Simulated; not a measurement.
LaGa₂ (space group P6/mmm)

```xyz
3
Lattice="4.3325 0.0000 0.0000 -2.1662 3.7520 0.0000 0.0000 0.0000 4.4599" Properties=species:S:1:pos:R:3 pbc="T T T"
La     0.0000     0.0000     0.0000
Ga     0.0000     2.5013     2.2300
Ga     2.1662     1.2507     2.2300
```

The slice is a (0001) plane (indices of the conventional cell) through the point (0.667, 0.333, 0.500) (fractional), spanned by u = [110] and v = [1 -1 0] in vectors of this cell: u (4.33 Å) and v (7.50 Å, at 90° to u). It covers one period; positions are fractions (u, v).

All values below come from PBE (plane waves to 420 eV, PAW, scalar-relativistic). k mesh 12×12×11. Inside the PAW spheres the values are not all-electron values, and peaks at nuclei hang on which shells count as valence. LaGa2 is run without spin polarisation. LaGa2 was relaxed with its symmetry unable to fall.

Q: What is the valence density on the shortest Ga–Ga line in this plane (2.50 Å), at its midpoint?

A: 0.36 e/Å³.

Q: Sketch the electrostatic potential energy of an electron, from the cell's mean on this plane as a map.

A: 
```
|xxxxxxxx--##@@@@@@@@@@##--xxxxxx|
|xxxxxxxx++%%@@@@@@@@@@%%++xxxxxx|
|xxxxxx==##@@@@@@@@@@@@@@##==xxxx|
|  ..==##@@@@@@@@@@@@@@@@@@##==..|
|::--++##@@@@@@@@@@@@@@@@@@##++--|
|xxxx  ++%%@@@@@@@@@@@@@@%%++  xx|
|xxxxxx  **@@@@@@@@@@@@@@**  xxxx|
|xxxxxxxx==%%@@@@@@@@@@%%==xxxxxx|
|xxxxxxxx::##%%######%%##::xxxxxx|
|xxxxxxxx::++++--..--++++::xxxxxx|
|xxxxxxxx::::xxxxxxxxxx::::xxxxxx|
|xxxxxx..::xxxxxxxxxxxxxx::..xxxx|
|xx  --==::xxxxxxxxxxxxxx::==--  |
|****##**..xxxxxxxxxxxxxx..**##**|
|@@@@@@##--xxxxxxxxxxxxxx--##@@@@|
|@@@@@@%%++xxxxxxxxxxxxxx++%%@@@@|
|@@@@@@@@##==xxxxxxxxxx==##@@@@@@|
|@@@@@@@@@@##==..  ..==##@@@@@@@@|
|@@@@@@@@@@##++--::--++##@@@@@@@@|
|@@@@@@@@%%++  xxxxxx  ++%%@@@@@@|
|@@@@@@@@**  xxxxxxxxxx  **@@@@@@|
|@@@@@@%%==xxxxxxxxxxxxxx==%%@@@@|
|####%%##::xxxxxxxxxxxxxx::##%%##|
|..--++++::xxxxxxxxxxxxxx::++++--|
|xxxxxx::::xxxxxxxxxxxxxx::::xxxx|
|xxxxxxxx::..xxxxxxxxxx..::xxxxxx|
|xxxxxxxx::==--  xx  --==::xxxxxx|
|xxxxxxxx..**##******##**..xxxxxx|
```
Scale: ten equal steps from -1.00 (start of ' ') to 7.20 (end of '@'), in the order ' .:-=+*#%@'. Values: electrostatic potential energy of an electron, from the cell's mean, in eV. The map has 16 points along u (two characters each, u = 0 at the left) and 28 along v (v = 0 in the bottom row). Points within 1 Å of a nucleus are blanked (x), as the pseudised field means little there. Values under -1 eV are set to -1. The zero, the cell's mean, hangs on the PAW cores.
